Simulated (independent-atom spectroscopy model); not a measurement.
**NbPd₃: photoelectron survey**

Material: NbPd₃, density 11.48 g/cm³ (from a cell in the Crystallography Open Database). Simulated without chemical shifts from Dirac-Slater cross sections, dipole angular factors and TPP-2M paths; analyser transmission is flat. The TPP-2M gap parameter is set to 0, which shortens the paths if the solid is an insulator. Listed are full shells bound by more than 14 eV, with kinetic energy above 150 eV and area above 1 % of the strongest (a doublet is listed only if both partners pass the cuts on binding and kinetic energy, and then whole if its stronger partner passes 1 %); Auger lines and the 2s levels of N, O and F are left out, and shallow levels are bands in real solids.

Input settings:

```yaml
task: "xps"
elements: ["Nb", "Pd"]
counts: [1, 3]
density: 11.48   # g/cm^3
photon_energy: 1486.7   # eV
source_analyser_angle: 54.7   # deg
valence_electrons: 35
tpp_gap_parameter: 0.0   # eV
```

Conditions: photon energy 1486.7 eV, 54.7° between source and analyser.

```csv
binding energy (eV),assignment,relative intensity
30.8,Nb 4p3/2,3.2
32.6,Nb 4p1/2,1.7
50.9,Pd 4p3/2,15.6
55.7,Pd 4p1/2,8.1
56.4,Nb 4s,1.7
87.1,Pd 4s,7.4
202.3,Nb 3d5/2,18.5
205.0,Nb 3d3/2,12.7
335.2,Pd 3d5/2,100.0
340.5,Pd 3d3/2,68.8
360.6,Nb 3p3/2,19.5
376.1,Nb 3p1/2,9.9
466.6,Nb 3s,7.4
532.3,Pd 3p3/2,72.0
559.9,Pd 3p1/2,35.3
671.6,Pd 3s,24.1
```
